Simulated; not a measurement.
## Cd started on a C site and a C vacancy, 2.95 Å apart on the ideal sites in diamond, 63 atoms, charge −1

Computed with DFT, PBEsol, PAW, plane waves.

Command:

```sh
dft run in.yaml --threads 2 --pin off --max-ram 30400MiB --runs-dir r --events-out ev --progress --plain --backend cuda --devices 0, --max-vram 18GiB
```

The input less its lattice and atoms (starting moments on atoms near the defect: 1 μB in all):

```yaml
crystal:
  symmetry: { detect: false }
kpoints:
  mp_grid: { grid: [1, 1, 1], shift: [0.25, 0.25, 0.25] }
hamiltonian:
  xc: pbesol
total_charge: -1
magnetization:
  spin_polarized: true
scf:
  occupations: { method: fermi_dirac, width: 0.01 }
relax:
  f_tol: 0.03
  max_steps: 80
  escape_saddle: false
  adjacent_minimum: "off"
output:
  forces: true
  eigenvalues: true
  populations: true
  charged_corrections: { epsilon: 5.7 }
  write_density: true
  write_potential: true
  elf: true
  volumetric_format: npy
```

Start:

```xyz
63
Lattice="7.1076 0.0000 0.0000 0.0000 7.1076 0.0000 0.0000 0.0000 7.1076" Properties=species:S:1:pos:R:3 pbc="T T T"
C     0.0142    7.1068    7.1014
C     0.0033    0.0012    3.5624
C     7.0778    3.5867    7.0963
C     0.0355    3.5879    3.5621
C     3.5395    7.1052    7.1031
C     3.5676    7.0888    3.5513
C     3.5362    3.5365    7.0881
C     0.8618    0.8738    0.8733
C     0.9168    0.8894    4.4524
C     0.8982    4.4463    0.8964
C     4.4233    0.8436    0.9180
C     4.4441    0.8703    4.4711
C     4.4153    4.4376    0.8822
C     4.4372    4.4428    4.4822
C     1.7656    1.8100    0.0259
C     1.7890    1.7684    3.5212
C     1.7854    5.3455    0.0317
C     1.7958    5.3312    3.5642
C     5.3323    1.8253    7.0978
C     5.3522    1.7755    3.5944
C     5.3253    5.3432    0.0110
C     5.2976    5.3204    3.5492
C     2.5874    2.6668    0.8948
C     2.6969    2.6467    4.4660
C     2.6642    6.2286    0.8609
C     2.6870    6.1930    4.4286
C     6.2176    2.6790    0.9257
C     6.2072    2.6762    4.4413
C     6.2054    6.2132    0.8851
C     6.2172    6.2068    4.4255
C     1.7751    0.0040    1.7868
C     1.7945    7.0911    5.3430
C     1.7765    3.5472    1.7915
C     1.7940    3.5208    5.3453
C     5.3118    7.0845    1.7582
C     5.3305    0.0385    5.3180
C     5.3146    3.5533    1.7729
C     5.2894    3.5563    5.3387
C     2.6969    0.9036    2.6631
C     2.6979    0.8855    6.2522
C     2.6514    4.4542    2.6811
C     2.6669    4.4400    6.2436
C     6.1885    0.8624    2.6573
C     6.2317    0.8932    6.2445
C     6.2212    4.4106    2.6565
C     6.2351    4.4365    6.2087
C     0.0066    1.7810    1.7769
C     0.0137    1.7627    5.3661
C     0.0075    5.3380    1.7502
C     0.0131    5.3441    5.3163
C     3.5178    1.7645    1.7545
C     3.5333    1.7572    5.3262
C     3.5321    5.3401    1.7677
C     3.5648    5.3541    5.3370
C     0.8772    2.6522    2.6559
C     0.8595    2.6558    6.2475
C     0.8774    6.1996    2.6514
C     0.8906    6.2244    6.2009
C     4.4434    2.6800    2.6304
C     4.4653    2.6892    6.2126
C     4.4388    6.2228    2.6401
C     4.4564    6.2129    6.2476
Cd    3.5699    3.5743    3.5632
```

Steps:

```json
{"step": "start", "energy less the first (eV)": "0.000", "largest force component (eV/Å)": "18.595"}
{"step": "1", "energy less the first (eV)": "-15.481", "largest force component (eV/Å)": "6.973"}
{"step": "2", "energy less the first (eV)": "-18.504", "largest force component (eV/Å)": "3.649"}
{"step": "3", "energy less the first (eV)": "-18.870", "largest force component (eV/Å)": "1.711"}
{"step": "4", "energy less the first (eV)": "-19.263", "largest force component (eV/Å)": "0.541"}
{"step": "5", "energy less the first (eV)": "-19.304", "largest force component (eV/Å)": "0.099"}
{"step": "6", "energy less the first (eV)": "-19.306", "largest force component (eV/Å)": "0.042"}
{"step": "7", "energy less the first (eV)": "-19.307", "largest force component (eV/Å)": "0.029"}
```

A structure on the way, about -19.26 eV from the start:

```
C Cd
1.0
     7.10761    0.00000    0.00000
     0.00000    7.10761    0.00000
     0.00000    0.00000    7.10761
C Cd
62 1
Direct
  0.99993 0.00025 0.00076
  0.99931 0.99830 0.50152
  0.99934 0.50145 0.99925
  0.99329 0.49152 0.49237
  0.50094 0.99984 0.00063
  0.50107 0.00160 0.50072
  0.50120 0.50042 0.00179
  0.12446 0.12534 0.12550
  0.12059 0.11962 0.62456
  0.12029 0.62380 0.12003
  0.62435 0.12121 0.12195
  0.62565 0.12591 0.62419
  0.62570 0.62374 0.12585
  0.65251 0.65295 0.65431
  0.24906 0.24935 0.00169
  0.24211 0.24289 0.50519
  0.24911 0.74831 0.99820
  0.25577 0.76656 0.48192
  0.75053 0.24987 0.99924
  0.75356 0.24493 0.49647
  0.74937 0.75020 0.00169
  0.75596 0.75335 0.50606
  0.37468 0.37613 0.12457
  0.34237 0.34521 0.65879
  0.37541 0.87778 0.12211
  0.37626 0.87675 0.62274
  0.87927 0.37608 0.12212
  0.87767 0.37838 0.62367
  0.87446 0.87415 0.12554
  0.88047 0.87703 0.62664
  0.24872 0.00115 0.24920
  0.24938 0.99768 0.74928
  0.24236 0.50591 0.24268
  0.25514 0.48292 0.76640
  0.75066 0.99876 0.25014
  0.74900 0.00146 0.75060
  0.75354 0.49607 0.24530
  0.75626 0.50584 0.75495
  0.37449 0.12453 0.37596
  0.37570 0.12157 0.87862
  0.34287 0.65789 0.34455
  0.37574 0.62246 0.87691
  0.87942 0.12142 0.37620
  0.87432 0.12505 0.87495
  0.87738 0.62287 0.37921
  0.88073 0.62561 0.87768
  0.00153 0.24911 0.24910
  0.99762 0.24959 0.74932
  0.99761 0.74830 0.25008
  0.99464 0.75824 0.75914
  0.50196 0.24512 0.24520
  0.50086 0.24544 0.75463
  0.50124 0.75373 0.24516
  0.50442 0.75504 0.75567
  0.12232 0.37678 0.37688
  0.11837 0.37684 0.87748
  0.11841 0.87650 0.37637
  0.12534 0.87288 0.87374
  0.64902 0.34729 0.34771
  0.62679 0.37664 0.87571
  0.62669 0.87487 0.37696
  0.62370 0.87872 0.87947
  0.49133 0.50197 0.50224
```

End:

```xyz
63
Lattice="7.1076 0.0000 0.0000 0.0000 7.1076 0.0000 0.0000 0.0000 7.1076" Properties=species:S:1:pos:R:3 pbc="T T T"
C     0.0028    0.0041    0.0071
C     7.0972    7.0969    3.5644
C     7.0971    3.5614    7.0999
C     7.0614    3.4938    3.4968
C     3.5581    0.0001    0.0032
C     3.5650    0.0088    3.5588
C     3.5650    3.5558    0.0117
C     0.8864    0.8912    0.8942
C     0.8501    0.8502    4.4390
C     0.8500    4.4360    0.8531
C     4.4351    0.8623    0.8652
C     4.4531    0.8887    4.4356
C     4.4532    4.4326    0.8917
C     4.6334    4.6433    4.6463
C     1.7692    1.7711    0.0099
C     1.7259    1.7253    3.5915
C     1.7707    5.3211    7.0959
C     1.8175    5.4445    3.4313
C     5.3345    1.7756    7.1044
C     5.3568    1.7404    3.5279
C     5.3269    5.3329    0.0116
C     5.3751    5.3601    3.5964
C     2.6640    2.6713    0.8855
C     2.4416    2.4355    4.6872
C     2.6623    6.2375    0.8697
C     2.6716    6.2264    4.4235
C     6.2471    2.6703    0.8683
C     6.2363    2.6887    4.4311
C     6.2157    6.2153    0.8931
C     6.2576    6.2339    4.4527
C     1.7693    0.0069    1.7740
C     1.7707    7.0929    5.3241
C     1.7258    3.5886    1.7283
C     1.8177    3.4282    5.4475
C     5.3345    7.1014    1.7786
C     5.3269    0.0086    5.3359
C     5.3568    3.5249    1.7434
C     5.3750    3.5934    5.3631
C     2.6641    0.8825    2.6742
C     2.6623    0.8667    6.2405
C     2.4414    4.6841    2.4385
C     2.6716    4.4206    6.2294
C     6.2471    0.8653    2.6733
C     6.2158    0.8901    6.2183
C     6.2363    4.4280    2.6916
C     6.2575    4.4497    6.2370
C     0.0126    1.7695    1.7725
C     7.0877    1.7730    5.3263
C     7.0877    5.3232    1.7759
C     7.0685    5.3939    5.3970
C     3.5648    1.7400    1.7429
C     3.5781    1.7443    5.3581
C     3.5780    5.3551    1.7473
C     3.5783    5.3663    5.3693
C     0.8795    2.6823    2.6852
C     0.8302    2.6774    6.2326
C     0.8302    6.2296    2.6803
C     0.8931    6.2085    6.2115
C     4.6055    2.4756    2.4786
C     4.4588    2.6759    6.2255
C     4.4588    6.2225    2.6788
C     4.4306    6.2479    6.2509
Cd    3.4827    3.5741    3.5771
```

Self-consistency was reached.

Time: 30 s of wall time on one NVIDIA H100 with 2 processor threads, on a host shared with other runs; peak host memory 1.2 GiB.

(1) How much energy did the relaxation gain, and which atom moved most?

The moment started at 1 μB and ended at 1.0 μB; no other spin state is shown. The program warned that the state may not be the lowest. The one k point has no symmetry partners, which can distort the end along one axis.

Answers

(1) 19.31 eV in 7 steps, from a start with small random displacements; atom 24 (C) moved 0.40 Å, the median atom 0.04 Å (drift of the whole cell removed).
